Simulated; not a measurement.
BaZrS$_{3}$ in space group Pnma (No. 62; Ba on 4c, Zr on 4a, S on 4c, S on 8d) at seven volumes, PBEsol in a plane-wave PAW code, shape and atoms relaxed at each. One row is withheld.

| V (Å³/atom) | P (GPa) | gap on the k-mesh (eV) |
|---|---|---|
| 22.081 | 8.55 | 0.71 |
| 22.809 | 5.31 | 0.81 |
| 23.537 | ? | ? |
| 24.265 | 0.00 | 0.92 |
| 24.993 | -2.12 | 0.96 |
| 25.721 | -3.94 | 1.00 |
| 26.449 | -5.49 | 1.02 |

### Question
Fit the shown pressures and predict the withheld one.

### Answer
P = (3/2)B₀(x^(7/2) − x^(5/2))[1 + (3/4)(B′ − 4)(x − 1)] with x = (V₀/V)^(2/3). Least squares on the six rows gives V₀ = 24.266 Å³/atom, B₀ = 75.6 GPa, B′ = 3.88. At V = 23.537, x = 1.0205 and P = 2.45 GPa. The run itself gave 2.48 GPa.

### Question
Do the same for the gap.

### Answer
A parabola in y = ln(V/V₀) gives E_g = 0.92 + (1.6)y + (-6)y² eV; at y = -0.0305 that is 0.87 eV. The run gave 0.87 eV.

The PBEsol relaxation kept the symmetry of its start. No spin polarisation was allowed. Spin–orbit coupling is left out wherever it is not named.

Potentials: the later of the program's two PAW sets.
